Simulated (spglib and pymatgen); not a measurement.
**EuSe in Fm-3m**

Space group Fm-3m (No. 225); a = b = c = 6.1287 Å, α = β = γ = 90.00°

| atom | site | symmetry | x | y | z |
|---|---|---|---|---|---|
| Eu | 4a | m-3m | 0.0000 | 0.0000 | 0.0000 |
| Se | 4b | m-3m | 0.5000 | 0.5000 | 0.5000 |

Question: Expand the sites to the full conventional cell.

Answer: 8 atoms, in fractional coordinates:

```
atom       x       y       z
----  ------  ------  ------
Eu    0.0000  0.0000  0.0000
Eu    0.0000  0.5000  0.5000
Eu    0.5000  0.0000  0.5000
Eu    0.5000  0.5000  0.0000
Se    0.0000  0.0000  0.5000
Se    0.0000  0.5000  0.0000
Se    0.5000  0.0000  0.0000
Se    0.5000  0.5000  0.5000
```

The structure is the DFT-relaxed one (GGA, GGA+U or r2SCAN) of Materials Project entry mp-21009. (spglib and pymatgen; tolerance 0.01 Å.)
